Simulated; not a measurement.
The relaxed structure here is a generated cell of Al: the first start was made by placing the elements on the sites of a structure type, and the end was not matched to a known phase here, so it may be hypothetical. Known forms of Al include space group No. 225.

One stationary structure of Al. Calculation: PBE (plane waves to 420 eV, PAW, scalar-relativistic).

```
CELL_PARAMETERS angstrom
      4.54624     0.00000     0.00000
     -2.27312     3.93716     0.00000
      0.00000     0.00000     2.75108
ATOMIC_POSITIONS crystal
  Al 0.33333 0.66667 0.00000
  Al 0.66667 0.33333 0.00000
```

Question: Determine the symmetry and give the standard cell with its independent sites.

Answer: Space group P6/mmm (No. 191); a = b = 4.546 Å, c = 2.751 Å, α = β = 90.00°, γ = 120.00°

```
atom  site  symmetry       x       y       z
----  ----  --------  ------  ------  ------
Al      2c      -6m2  0.3333  0.6667  0.0000
```

Question: Give the shortest distances between elements (the closest pairs, up to four, under 3.6 Å).

Answer: Al–Al 2.62 Å.

The volume per atom is 24.62 Å³. The band gap comes out as no gap (metallic) and the density of states at the Fermi level comes out as about 0.33 states/eV/atom (0.05 eV Fermi–Dirac broadening, 12×12×17 k-mesh).

No spin polarisation in the result.

The run could not lose the symmetry of its start: the end is stationary, and may be a saddle point rather than a minimum.
